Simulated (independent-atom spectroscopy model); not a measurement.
X-ray reflectivity of SiO₂ / ZrO₂ / Fe / HfO₂ / GaN

Calculated: specular X-ray reflectivity by Parratt recursion with Névot-Croce roughness and Henke factors; no beam divergence or background; θ is the grazing angle of incidence, not 2θ. Photon energy 6930.3 eV; layers from the top.

| layer | density (g/cm³) | thickness (nm) | roughness of its top (nm) |
| --- | --- | --- | --- |
| SiO₂ | 2.04 | 5.64 | 0.5 |
| ZrO₂ | 5.21 | 4.63 | 0.39 |
| Fe | 6.74 | 20.3 | 0.12 |
| HfO₂ | 9.04 | 4.5 | 0.18 |
| GaN | 6.15 | substrate | 0.31 |

(θ (°), log₁₀ R): (0.080, -0.01), (0.110, -0.01), (0.140, -0.01), (0.170, -0.01), (0.200, -0.02), (0.230, -0.02), (0.260, -0.03), (0.290, -0.04), (0.320, -0.06), (0.350, -0.09), (0.380, -0.16), (0.410, -0.81), (0.440, -1.28), (0.470, -1.21), (0.500, -1.60), (0.530, -1.96), (0.560, -1.97), (0.590, -1.81), (0.620, -1.85), (0.650, -2.24), (0.680, -2.78), (0.710, -2.27), (0.740, -2.06), (0.770, -2.23), (0.800, -2.94), (0.830, -3.55), (0.860, -2.51), (0.890, -2.30), (0.920, -2.43), (0.950, -2.89), (0.980, -3.43), (1.010, -2.99), (1.040, -2.76), (1.070, -2.81), (1.100, -3.07), (1.130, -3.42), (1.160, -3.58), (1.190, -3.62), (1.220, -3.78), (1.250, -4.03)

The reflectivity stays below one half from 0.41° on. Away from its ends the grid shows 5 minima deeper than 0.02 in log₁₀ R, and log₁₀ R is -4.0 at 1.25°.
